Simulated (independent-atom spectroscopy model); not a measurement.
Calculated thin-foil intensities (RBEB ionisation, xraylib yields and rates) for an ideal detector. Only a fixed set of main lines is modelled (Kα, Kβ; from Sc Lℓ, Lη, Lα, Lβ1-4,6,15, Lγ1-3; from Gd Mα and Mβ, which are rough), and Siegbahn partners within 80 eV are merged at their weighted mean. Lines under 0.5 % are left out. Conditions: 100 keV beam, spectrum up to 20 keV.

Q: Every element of the compound shows at least one peak. Which elements are present, and in what ratio?

```tsv
energy (keV)	relative intensity
1.487	14.2
1.645	100.0
1.699	29.6
1.740	14.8
6.960	2.2
7.893	48.2
8.139	0.53
8.905	3.8
9.023	0.52
9.023	20.3
9.163	5.0
9.346	8.4
10.516	3.7
10.866	2.2
```

In this model the signal per atom, relative to the largest, is 0.472 for the peak at 1.487, 1.00 for the peak at 1.645, 0.495 for the peak at 1.740.

A: Hf₁₀Al₃Si₃. Assignments: 1.487 Al Kα1,2, 1.645 Hf Mα1,2, 1.699 Hf Mβ, 1.740 Si Kα1,2, 6.960 Hf Lℓ, 7.893 Hf Lα1,2, 8.139 Hf Lη, 8.905 Hf Lβ4, 9.023 Hf Lβ6, 9.023 Hf Lβ1, 9.163 Hf Lβ3, 9.346 Hf Lβ2,15, 10.516 Hf Lγ1, 10.866 Hf Lγ2,3. Intensity over signal per atom gives Al 14.2/0.472 ≈ 30, Hf 100.0/1.00 ≈ 100, Si 14.8/0.495 ≈ 30, in the ratio 3 : 10 : 3.
